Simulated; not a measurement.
The relaxed structure here is a generated cell of ZnCu2SnSe4: the first start was made by a random draw of sites in a space group, and the end was not matched to a known phase here, so it may be hypothetical. Known forms of ZnCu2SnSe4 include space group No. 82.

One stationary structure of ZnCu$_{2}$SnSe$_{4}$. Computed with r2SCAN (plane waves to 500 eV, PAW, scalar-relativistic).

```xyz
8
Lattice="4.9456 0.0000 0.0000 -2.4728 4.2830 0.0000 0.0000 0.0000 7.9156" Properties=species:S:1:pos:R:3 pbc="T T T"
Cu     0.0000     2.8554     3.9578
Cu     2.4728     1.4277     3.9578
Se     0.0000     2.8554     1.6585
Se     0.0000     2.8554     6.2571
Se     2.4728     1.4277     6.2571
Se     2.4728     1.4277     1.6585
Sn     0.0000     0.0000     3.9578
Zn     0.0000     0.0000     0.0000
```

Problem. Find the space group and the Wyckoff positions (tolerance 0.01 Å).

Solution. Space group P6/mmm (No. 191); a = 4.946 Å, b = 4.946 Å, c = 7.916 Å, α = 90.00°, β = 90.00°, γ = 120.00°

```json
[
 {"atom": "Cu", "site": "2d", "symmetry": "-6m2", "x": "0.3333", "y": "0.6667", "z": "0.5000"},
 {"atom": "Se", "site": "4h", "symmetry": "3m.", "x": "0.3333", "y": "0.6667", "z": "0.2095"},
 {"atom": "Sn", "site": "1b", "symmetry": "6/mmm", "x": "0.0000", "y": "0.0000", "z": "0.5000"},
 {"atom": "Zn", "site": "1a", "symmetry": "6/mmm", "x": "0.0000", "y": "0.0000", "z": "0.0000"}
]
```

Problem. Give the shortest distances between elements (the closest pairs, up to four, under 3.6 Å).

Solution. Cu–Se 2.30 Å; Cu–Cu 2.86 Å; Cu–Sn 2.86 Å; Se–Se 2.86 Å.

- Volume per atom = 20.96 Å³
- Density = 6.21 g/cm³
- Band gap = no gap (metallic)
- Density of states at the Fermi level = about 0.49 states/eV/atom (0.05 eV Fermi–Dirac broadening, 11×11×6 k-mesh)

No spin polarisation in the result.

The run could not lose the symmetry of its start: the end is stationary, and may be a saddle point rather than a minimum.
